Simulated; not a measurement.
BaMgF4:
```cif
data_Ba4F16Mg4
_chemical_formula_sum 'Ba4 Mg4 F16'
_space_group_name_H-M_alt 'Cmc21'
_space_group_IT_number 36
_space_group_name_Hall 'C 2c -2'
_cell_length_a 4.09145
_cell_length_b 14.57361
_cell_length_c 5.82281
_cell_angle_alpha 90.000
_cell_angle_beta 90.000
_cell_angle_gamma 90.000
loop_
_atom_site_label
_atom_site_type_symbol
_atom_site_symmetry_multiplicity
_atom_site_Wyckoff_symbol
_atom_site_fract_x
_atom_site_fract_y
_atom_site_fract_z
_atom_site_occupancy
Ba1 Ba 4 a 0.00000 0.34924 0.14628 1
Mg1 Mg 4 a 0.00000 0.08442 0.18982 1
F1 F 4 a 0.00000 0.57913 0.20371 1
F2 F 4 a 0.00000 0.19722 0.38126 1
F3 F 4 a 0.00000 0.02848 0.50868 1
F4 F 4 a 0.00000 0.16361 0.91973 1
```
(The calculation used a cell of 12 atoms; values per cell refer to that cell.)

Relaxed at zero pressure with the unnamed program at the PBEsol level (PAW).

Q: The volume is lowered by 6 % and shape and atoms relax at that volume. What pressure results, and how do the axes share the change?

A: 3.8 GPa; a -0.5 %, b -3.3 %, c -2.2 %; the energy rises by 10 meV/atom.

Q: The gap sampled on the k-mesh is 6.99 eV before. And after?

A: 7.33 eV.

Q: Give the new structure.

A: 
Space group Cmc2₁ (No. 36); a = 4.070 Å, b = 14.087 Å, c = 5.692 Å, α = 90.00°, β = 90.00°, γ = 90.00°

```csv
atom,site,symmetry,x,y,z
Ba,4a,m..,0.0000,0.3541,0.1544
Mg,4a,m..,0.0000,0.0884,0.1883
F,4a,m..,0.0000,0.5797,0.1935
F,4a,m..,0.0000,0.1989,0.3936
F,4a,m..,0.0000,0.0247,0.4984
F,4a,m..,0.0000,0.1714,0.9213
```

The phase is kept; no other phase was compared at this pressure.

Space group Cmc2_1. The first step of the workflow began from a Materials Project structure, measured or hypothetical; the Crystallography Open Database files this formula in space group No. 36, but the cells were not matched. Its standing as an ambient phase is unchecked. The cell was relaxed with PBEsol under the symmetry of its start; its stability against distortions is not shown here. Spin–orbit coupling is left out wherever it is not named.

Potentials: the earlier of the program's two PAW sets. The files were generated under PBE; for other functionals the program regenerates the frozen cores, and for LDA and PBEsol the local potential too.
